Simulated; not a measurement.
MoN:
Space group P6₃/mmc (No. 194); a = b = 2.8313 Å, c = 5.6358 Å, α = β = 90.00°, γ = 120.00°

```csv
atom,site,symmetry,x,y,z
Mo,2a,-3m.,0.0000,0.0000,0.0000
N,2d,-6m2,0.6667,0.3333,0.2500
```

Relaxed with PBEsol.

Q: Decompose the optical modes at the zone centre into irreducible representations, and say which are infrared and Raman allowed.

A: Point group 6/mmm: Γ_opt = A2u + B1g + B2u + E1u + E2g + E2u. Infrared: A2u, E1u. Raman: E2g.

Q: Assign frequencies (DFPT, DFT-PBEsol with PAW potentials).

A: E2u 160, B2u 327, A2u 389, E1u 478, E2g 530, B1g 636 cm⁻¹.

Subscripts of B labels follow the axes of the standard setting.

Space group P6_3/mmc (NiAs type). The first step of the workflow began from a Materials Project structure, measured or hypothetical; the Crystallography Open Database copy checked does not list it. COD files the formula under space group No. 186. Whether it is the stable phase at ambient conditions was not checked. The cell was relaxed with PBEsol under the symmetry of its start; whether a distortion lowers the energy is not shown. The run is not spin-polarised. As this level gives no gap, phonon frequencies hold no LO–TO term and depend on the k-mesh and smearing (Fermi–Dirac, 0.1 eV here).

Potentials: the earlier of the program's two PAW sets. The files were generated under PBE; for other functionals the program regenerates the frozen cores, and for LDA and PBEsol the local potential too.
